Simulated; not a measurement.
LaScO$_{3}$ in space group Pnma (No. 62; La on 4c, O on 8d, Sc on 4b, O on 4c) at seven volumes, the unnamed program at the r²SCAN level (PAW), shape and atoms relaxed at each. One row is withheld.

```json
[
 {"V (Å³/atom)": "12.124", "P (GPa)": "?", "gap on the k-mesh (eV)": "?"},
 {"V (Å³/atom)": "12.524", "P (GPa)": "11.75", "gap on the k-mesh (eV)": "4.60"},
 {"V (Å³/atom)": "12.923", "P (GPa)": "5.41", "gap on the k-mesh (eV)": "4.55"},
 {"V (Å³/atom)": "13.323", "P (GPa)": "0.00", "gap on the k-mesh (eV)": "4.50"},
 {"V (Å³/atom)": "13.723", "P (GPa)": "-4.63", "gap on the k-mesh (eV)": "4.44"},
 {"V (Å³/atom)": "14.122", "P (GPa)": "-8.56", "gap on the k-mesh (eV)": "4.38"},
 {"V (Å³/atom)": "14.522", "P (GPa)": "-11.90", "gap on the k-mesh (eV)": "4.32"}
]
```

**Question.** Fit the shown pressures and predict the withheld one.

**Answer.** Third-order Birch–Murnaghan: P = (3/2)B₀(x^(7/2) − x^(5/2))[1 + (3/4)(B′ − 4)(x − 1)] with x = (V₀/V)^(2/3). Least squares on the six rows gives V₀ = 13.322 Å³/atom, B₀ = 166.4 GPa, B′ = 4.33. At V = 12.124, x = 1.0648 and P = 19.24 GPa. The run itself gave 19.15 GPa.

**Question.** Do the same for the gap.

**Answer.** A parabola in y = ln(V/V₀) gives E_g = 4.50 + (-1.8)y + (-3)y² eV; at y = -0.0942 that is 4.65 eV. The run gave 4.63 eV.

The r²SCAN relaxation kept the symmetry of its start. The run is not spin-polarised. Spin–orbit coupling is left out wherever it is not named.

Potentials: the later of the program's two PAW sets.
